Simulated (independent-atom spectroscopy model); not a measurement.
Angle-resolved photoemission from 14 nm Pt on InP

Calculated: angle-resolved photoelectron peak ratio of a uniform film on a substrate, with effective attenuation lengths from TPP-2M inelastic mean free paths (nominal band gaps) corrected for elastic scattering by the single-scattering albedo, Dirac-Hartree-Slater cross sections, magic-angle geometry in the dipole approximation. Angles are from the surface normal. Film Pt (18.99 g/cm³) on InP (4.81 g/cm³), photon energy 9251.7 eV, peaks Pt 3p3/2 (film) and In 2p3/2 (substrate).

Attenuation lengths: 4.74 nm for the film peak in the film, 4.03 nm for the substrate peak in the film and 8.48 nm in the substrate.

The ratio is R = R∞·[1 − exp(−d/(L_f cos θ))]/exp(−d/(L_s cos θ)), with L_f and L_s the first two lengths and R∞ = 1.566 the ratio of the bulk signals, which holds the third.

| emission angle (°) | film/substrate ratio |
| --- | --- |
| 0 | 47.7 |
| 10 | 50.5 |
| 20 | 60.2 |
| 30 | 83.3 |
| 40 | 142 |
| 45 | 209 |
